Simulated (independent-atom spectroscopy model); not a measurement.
## V₆GeOs: electron backscattering and penetration

Material: V₆GeOs, density 8.672 g/cm³ (from a DFT-relaxed cell). Monte Carlo simulation with 6000 electron tracks, free-atom Dirac elastic cross sections and the Joy-Luo stopping power; no straggling, secondaries or channelling.

Beam tilt 0° from the normal.

| beam (keV) | backscatter coefficient | mean exit energy / beam energy | depth holding 99 % of tracks (nm) | median deposition depth (nm) | radius holding 90 % of exits (nm) |
| --- | --- | --- | --- | --- | --- |
| 2 | 0.32 | 0.70 | 33 | 9.8 | 16 |
| 5 | 0.34 | 0.70 | 120 | 37 | 62 |
| 50 | 0.36 | 0.72 | 5100 | 1500 | 2800 |

Run: 1.9 s of CPU time on 1 thread of Intel(R) Xeon(R) Processor @ 2.60GHz (shared host), peak memory 0.87 GiB.
